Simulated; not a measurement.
A run. Input:

Input:
```yaml
crystal:
  lattice:
    - [4.7020966655, 0.0, 0.0]
    - [0.0, 4.7020966655, 0.0]
    - [0.0, 0.0, 3.1282270571]
  atoms:
    - { symbol: Zn, position: [0.0, 0.0, 0.0] }
    - { symbol: Zn, position: [0.5, 0.5, 0.5] }
    - { symbol: F, position: [0.3032120732, 0.3032120732, 0.0] }
    - { symbol: F, position: [0.1967879268, 0.8032120732, 0.5] }
    - { symbol: F, position: [0.6967879268, 0.6967879268, 0.0] }
    - { symbol: F, position: [0.8032120732, 0.1967879268, 0.5] }
kpoints:
  mp_grid: { grid: [6, 6, 9] }
hamiltonian:
  xc: r2scan
  pseudopotentials: { kind: paw }
scf:
  occupations: { method: gaussian, width: 0.01 }
relax:
  f_tol: 0.002
  max_steps: 60
  cell: { stress_tol: 0.03 }
output: { eigenvalues: true }
```

Output (shortened):

```
Pseudopotential: Zn, paw, valence charge 12
Pseudopotential: F, paw, valence charge 7
Functional definition: r2SCAN
Crystal: 6 atoms, lattice volume = 69.164 Å³
Basis set: ecut = 500 eV, 1779 PW (Γ), exchange–correlation on 144×144×96 points (64 copies of the dense FFT grid, shifted against one another)
Bands: 32, of which v1, the nominal top of the filled ones, is band 26 counted from 1 (25 counted from 0)
Symmetry: 16 space group operations
Space group: P42/mnm (ITA 136), of the structure as read, at distance tolerance 4.1e-5 Å
k-points: 50 of 324
SCF iter   1: F=—  HF=-9894.279160 eV  |F-HF|=—  |Δ(HF+E_count)|=         —  Δρ=1.66e-2  dr2=9.62e-2  dr2_τ=1.13e-1  ethr=1.77e-3  ⟨swp⟩=6.6  Hψ=7181  notcnv=0
preconditioner: auto → Resta (q_TF=auto, 2.602 Å⁻¹)
SCF iter   2: F=—  HF=-9894.311819 eV  |F-HF|=—  |Δ(HF+E_count)|=   3.27e-2  Δρ=4.79e-3  dr2=8.58e-3  dr2_τ=1.32e-3  ethr=1.85e-4  ⟨swp⟩=2.5  Hψ=3326  notcnv=0  defer=91
SCF iter   3: F=—  HF=-9894.310780 eV  |F-HF|=—  |Δ(HF+E_count)|=   1.04e-3  Δρ=3.68e-3  dr2=3.88e-3  dr2_τ=2.62e-4  ethr=1.65e-5  ⟨swp⟩=2.0  Hψ=2681  notcnv=0  defer=91
SCF iter   4: F=—  HF=-9894.310090 eV  |F-HF|=—  |Δ(HF+E_count)|=   6.91e-4  Δρ=5.04e-4  dr2=1.64e-4  dr2_τ=2.97e-5  ethr=7.47e-6  ⟨swp⟩=2.1  Hψ=2378  notcnv=0  defer=91
SCF iter   5: F=—  HF=-9894.310073 eV  |F-HF|=—  |Δ(HF+E_count)|=   1.67e-5  Δρ=1.85e-4  dr2=8.79e-6  dr2_τ=2.12e-6  ethr=3.16e-7  ⟨swp⟩=2.0  Hψ=2716  notcnv=0  defer=91
SCF iter   6: F=—  HF=-9894.310091 eV  |F-HF|=—  |Δ(HF+E_count)|=   1.74e-5  Δρ=3.72e-5  dr2=1.14e-6  dr2_τ=4.23e-8  ethr=1.69e-8  ⟨swp⟩=2.0  Hψ=2609  notcnv=0  defer=91
SCF iter   7: F=-9894.310090 eV  HF=-9894.310090 eV  |F-HF|=1.47e-8  |Δ(HF+E_count)|=   1.88e-7  Δρ=1.11e-5  dr2=4.82e-8  dr2_τ=5.42e-9  ethr=1.92e-10  ⟨swp⟩=7.6  Hψ=8130  notcnv=0
SCF 1 converged in 7 iterations: F = -9894.310090 eV  dr2 = 4.82e-8
relax step   1: F+E_penalty+E_count = -9894.31009040 eV  Δ(F+E_penalty+E_count) = +0.000e0 eV  max|allowed force component| = 3.138e-4 eV/Å  Δτ_max = 0.0000 Å  P = +0.004 GPa  Ω = 69.164 Å³  (7 SCF iters, dr2 threshold 1.00e-7 eV, accepted)
Crystal: 6 atoms, lattice volume = 69.167 Å³
Basis set: ecut = 500 eV, 1763 PW (Γ), exchange–correlation on 144×144×96 points (64 copies of the dense FFT grid, shifted against one another)
iter 1 solved again at ethr=5.50e-10 eV; its pass at ethr=3.10e-3 eV (dr2=2.86e-7 eV) is discarded
SCF iter   1: F=—  HF=-9894.310089 eV  |F-HF|=—  |Δ(HF+E_count)|=         —  Δρ=4.38e-5  dr2=3.00e-7  dr2_τ=1.03e-5  ethr=5.50e-10  ⟨swp⟩=3.3  Hψ=8045  notcnv=0
preconditioner: auto → Resta (q_TF=auto, 2.602 Å⁻¹)
SCF iter   2: F=—  HF=-9894.310092 eV  |F-HF|=—  |Δ(HF+E_count)|=   3.45e-6  Δρ=2.28e-5  dr2=6.73e-8  dr2_τ=1.52e-8  ethr=5.50e-10  ⟨swp⟩=2.0  Hψ=2900  notcnv=0
SCF iter   3: F=—  HF=-9894.310092 eV  |F-HF|=—  |Δ(HF+E_count)|=   2.99e-8  Δρ=4.50e-6  dr2=5.67e-9  dr2_τ=1.52e-9  ethr=1.29e-10  ⟨swp⟩=2.0  Hψ=2889  notcnv=0
SCF iter   4: F=-9894.310092 eV  HF=-9894.310092 eV  |F-HF|=1.16e-10  |Δ(HF+E_count)|=   5.15e-9  Δρ=1.74e-6  dr2=9.13e-10  dr2_τ=8.01e-11  ethr=6.07e-12  ⟨swp⟩=4.0  Hψ=5679  notcnv=0
SCF 2 converged in 4 iterations: F = -9894.310092 eV  dr2 = 9.13e-10
relax step   2: F+E_penalty+E_count = -9894.31009224 eV  Δ(F+E_penalty+E_count) = -1.845e-6 eV  max|allowed force component| = 6.262e-4 eV/Å  Δτ_max = 0.0002 Å  P = +0.001 GPa  Ω = 69.167 Å³  energy of the carried Pulay correction = -2.377e-6 eV  (4 SCF …
Crystal: 6 atoms, lattice volume = 69.167 Å³
iter 1 solved again at ethr=2.18e-7 eV; its pass at ethr=3.10e-3 eV (dr2=1.13e-4 eV) is discarded
SCF iter   1: F=—  HF=-9894.310102 eV  |F-HF|=—  |Δ(HF+E_count)|=         —  Δρ=2.70e-6  dr2=1.21e-9  dr2_τ=1.18e-9  ethr=2.18e-7  ⟨swp⟩=3.0  Hψ=10945  notcnv=0
preconditioner: auto → Resta (q_TF=auto, 2.602 Å⁻¹)
SCF iter   2: F=—  HF=-9894.310102 eV  |F-HF|=—  |Δ(HF+E_count)|=   2.10e-7  Δρ=1.69e-6  dr2=5.98e-10  dr2_τ=1.69e-10  ethr=2.32e-12  ⟨swp⟩=3.0  Hψ=4145  notcnv=0
SCF iter   3: F=—  HF=-9894.310102 eV  |F-HF|=—  |Δ(HF+E_count)|=  2.36e-10  Δρ=5.91e-7  dr2=1.50e-10  dr2_τ=1.44e-11  ethr=1.15e-12  ⟨swp⟩=2.0  Hψ=2617  notcnv=0
SCF iter   4: F=-9894.310102 eV  HF=-9894.310102 eV  |F-HF|=9.09e-12  |Δ(HF+E_count)|=  3.09e-11  Δρ=1.65e-7  dr2=1.57e-11  dr2_τ=2.44e-12  ethr=1.00e-12  ⟨swp⟩=4.8  Hψ=8124  notcnv=0
SCF 3 converged in 4 iterations: F = -9894.310102 eV  dr2 = 1.57e-11
relax step   3: F+E_penalty+E_count = -9894.31010219 eV  Δ(F+E_penalty+E_count) = -9.951e-6 eV  max|allowed force component| = 6.275e-4 eV/Å  Δτ_max = 0.0000 Å  P = +0.001 GPa  Ω = 69.167 Å³  stress off target by 2.18e-2 GPa  SCF on the basis re-selected at …
basis re-selected at this cell: Δ(F+E_penalty+E_count) = -9.951e-6 eV, ΔP =  0.000 GPa vs the last step
the relaxation is at rest under the 16 symmetry operations that the run kept from its start: a minimum is not shown …
SCF converged after 4 iterations
Stability not checked: this state was not tested for a lower state beside it, because too few of the mixer's solves of this state at the end of the SCF gave a …
Free energy (F): -9894.310102 eV
Harris-Foulkes:  -9894.310102 eV  (|F-HF|=9.09e-12)
Internal energy: -9894.310102 eV  (E = F + TS)
E sigma→0 (E₀):  -9894.310102 eV
Fermi energy:    5.405536 eV
--- Per-component energies (eV) ---
  E_band       = -139.419623
  E_kinetic    = 1092.765382
  E_local      = -5779.452258  (includes V_loc(G=0)·N_el)
  E_nonlocal   = 1549.873985
  E_hartree    = 2327.902923
  E_xc         = -560.187686
  E_vxc        = -564.755398  (∫ρ·V_xc dr)
  E_paw        = -4532.541529  (= ΣΔE_a)
  E_vpaw       = -1132.566136  (= ΣTr[D̂ρ^β])
  E_aug_tail   = 0.003779  (compensation charges beyond the density's cutoff)
  E_vtau       = 38.905163  (kinetic-family band-sum trace: ∫τ·v_τ [+ j·A + Jᵃ·Aᵃ] dr)
  E_ewald      = -3992.183894
  E_core_change = -0.490804  (= ΣΔE_core)
  E_smearing   =  0.000000  (= −TS)
  E_closure    = 0.000000  (closes the sum)
  Σ components = -9894.310102   (vs F -9894.310102, Δ=0.00e0)
  [band-id]    e_kinetic+e_local+e_nonlocal+2·e_hartree+e_vxc+e_vpaw+e_augmentation_tail+e_vtau = -139.419639   (vs E_band -139.419623, Δ=-1.65e-5)
--- Forces (eV/Å), atoms counted from 1 ---
  atom   1  Zn     0.00000000     0.00000000     0.00000000
  atom   2  Zn     0.00000000     0.00000000     0.00000000
  atom   3  F      0.00062753     0.00062753     0.00000000
  atom   4  F     -0.00062753     0.00062753     0.00000000
  atom   5  F     -0.00062753    -0.00062753     0.00000000
  atom   6  F      0.00062753    -0.00062753     0.00000000
  max |Σ_I F_I| component: 2.39e-18 eV/Å
--- Stress (GPa, compression-positive) ---
        0.012343       0.000000       0.000000
        0.000000       0.012343       0.000000
        0.000000       0.000000      -0.021840
  P = ⅓ Tr σ = 0.0009 GPa (0.009 kbar)
--- Band table (eV; the first three rows and the last of 50) ---
  k-point 0: bands = ["-19.8281", "-19.0908", "-19.0908", "-19.0469", "-2.9856", "-2.1677", "-1.3853", "-1.3853", "-1.3398", "-0.2153", "-0.2153", "-0.0757", "0.2053", "0.2774", "0.3226", "0.3226", "0.3759", "0.7787", "1.1129", "1.5794", "1.6002", "1.6002", …
  k-point 1: bands = ["-19.7891", "-19.0852", "-19.0852", "-19.0525", "-2.8871", "-2.1271", "-1.4143", "-1.4143", "-1.2645", "-0.4119", "-0.1085", "-0.1085", "0.1037", "0.2410", "0.2410", "0.2790", "0.3712", "0.9251", "1.0198", "1.5647", "1.6276", "1.6276", …
  k-point 2: bands = ["-19.6811", "-19.0752", "-19.0711", "-19.0711", "-2.6143", "-2.0244", "-1.4296", "-1.4296", "-1.0493", "-0.9582", "-0.3012", "0.0073", "0.0073", "0.1220", "0.1220", "0.2671", "0.3574", "0.6828", "1.3501", "1.5242", "1.6717", "1.6717", …
  k-point 49: bands = ["-19.2569", "-19.2569", "-19.0793", "-19.0793", "-2.2663", "-2.2663", "-1.5384", "-1.5384", "-1.2468", "-1.2468", "-0.8348", "-0.8348", "0.0346", "0.0346", "0.4262", "0.4262", "0.6819", "0.6819", "1.5883", "1.5883", "1.6536", "1.6536", …
--- Relaxed structure (2 steps of the walk, 2 accepted, 1 SCFs on fresh bases) ---
  F+E_penalty+E_count = -9894.31010219 eV   max|allowed force component| = 6.275e-4 eV/Å   (the final SCF, on the basis selected at the relaxed cell)
  cell:  # Å, volume = 69.1670 Å³
    - [4.702664078565197, 0.0, 0.0]
    - [0.0, 4.702664078565197, 0.0]
    - [0.0, 0.0, 3.127599577196501]
  atoms:
    - { symbol: Zn, position: [0.0, 0.0, 0.0] }
    - { symbol: Zn, position: [0.5, 0.5, 0.5000000000000001] }
    - { symbol: F, position: [0.30318370085153523, 0.30318370085153523, 0.0] }
    - { symbol: F, position: [0.1968162991484648, 0.8031837008515351, 0.5000000000000001] }
    - { symbol: F, position: [0.6968162991484648, 0.6968162991484648, 0.0] }
    - { symbol: F, position: [0.8031837008515351, 0.1968162991484648, 0.5000000000000001] }
```

Cost: about 24 core-seconds (a rough figure) on shared cores.

Space group P4_2/mnm (rutile). The r²SCAN relaxation kept the symmetry of its start.

Potentials: the later of the program's two PAW sets.

The program is a plane-wave DFT code.
